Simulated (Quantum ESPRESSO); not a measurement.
Band energies of PbS

```
PbS
1.0
    2.08526     1.20392     3.40725
   -2.08526     1.20392     3.40725
    0.00000    -2.40785     3.40725
S Pb
1 1
Cartesian
  0.00000   0.00000   5.36496
  0.00000   0.00000   0.19968
```

PBE (stringent potentials; Quantum ESPRESSO, PseudoDojo norm-conserving, 88 Ry, without SOC); path ΓLB1,BZΓX,QFP1Z,LP; energies in eV from the valence-band maximum.

```csv
k (1/Å),point,band 10,band 11,band 12,band 13,band 14,band 15,band 16,band 17
0.00,Γ,-13.76,-6.02,-2.27,-2.27,-2.26,5.22,5.24,5.24
0.23,,-13.62,-6.50,-2.22,-2.22,-1.90,3.98,4.44,4.44
0.58,,-12.99,-8.04,-2.03,-2.02,-0.87,1.65,2.68,2.68
0.81,,-12.55,-8.84,-1.89,-1.89,-0.23,0.61,2.01,2.02
0.92,L,-12.48,-8.96,-1.87,-1.87,0.00,0.32,1.92,1.93
1.14,,-12.39,-8.83,-2.70,-2.24,-0.75,1.00,2.41,3.06
1.35,,-12.18,-8.48,-3.82,-3.42,-1.06,1.67,3.73,4.26
1.68,B1,-11.98,-8.02,-4.56,-4.56,-1.07,2.17,4.65,4.65
1.68,B,-11.98,-8.02,-4.56,-4.56,-1.07,2.17,4.65,4.65
1.78,,-12.01,-8.09,-4.49,-4.40,-1.07,2.10,4.58,4.63
2.11,,-12.30,-8.67,-3.29,-2.79,-0.98,1.37,3.04,3.75
2.43,Z,-12.48,-8.95,-1.86,-1.86,-0.04,0.37,1.92,1.92
2.66,,-12.75,-8.50,-1.94,-1.94,-0.55,1.09,2.27,2.27
3.01,,-13.46,-6.98,-2.17,-2.17,-1.56,3.12,3.80,3.80
3.24,,-13.73,-6.15,-2.26,-2.26,-2.16,4.80,4.99,4.99
3.35,Γ,-13.76,-6.02,-2.27,-2.27,-2.26,5.22,5.24,5.24
3.56,,-13.65,-6.40,-2.39,-2.16,-1.90,4.06,4.42,4.85
3.76,,-13.34,-7.19,-2.78,-1.91,-1.12,2.40,3.13,4.29
4.07,,-12.62,-8.21,-3.72,-1.93,-0.71,1.31,2.36,4.19
4.28,,-12.21,-8.40,-4.38,-2.46,-1.62,2.21,3.00,4.56
4.48,X,-12.03,-8.06,-4.92,-3.05,-2.56,3.31,4.14,5.07
4.48,Q,-12.03,-8.06,-4.92,-3.05,-2.56,3.31,4.14,5.07
4.86,F,-12.02,-7.25,-5.34,-3.56,-3.56,3.76,5.62,5.74
5.11,,-12.01,-7.70,-5.15,-3.33,-3.05,3.74,4.89,5.35
5.23,P1,-12.03,-8.06,-4.92,-3.05,-2.56,3.31,4.14,5.07
5.42,,-12.15,-8.40,-4.30,-2.70,-1.99,2.56,3.39,4.56
5.61,,-12.34,-8.74,-3.17,-2.27,-1.19,1.49,2.58,3.55
5.89,Z,-12.48,-8.95,-1.86,-1.86,-0.04,0.37,1.92,1.92
5.89,L,-12.48,-8.96,-1.87,-1.87,0.00,0.32,1.92,1.93
5.98,,-12.46,-8.93,-2.08,-1.92,-0.24,0.51,2.01,2.23
6.26,,-12.24,-8.59,-3.76,-2.49,-1.62,2.04,2.98,4.13
6.54,P,-12.03,-8.06,-4.92,-3.05,-2.56,3.31,4.14,5.07
```

The PBE gap is direct, 0.32 eV at L.

Spin-orbit coupling is left out; with 6p states at a band edge it can lower the gap by many tenths of an eV, most of a small gap. So small a PBE gap in heavy elements may be inverted, where one-shot corrections to single bands mislead.

Geometry relaxed with PBEsol.

This is not the ordinary phase of the substance; no match was found in the copy of COD used, and its stability was not checked.
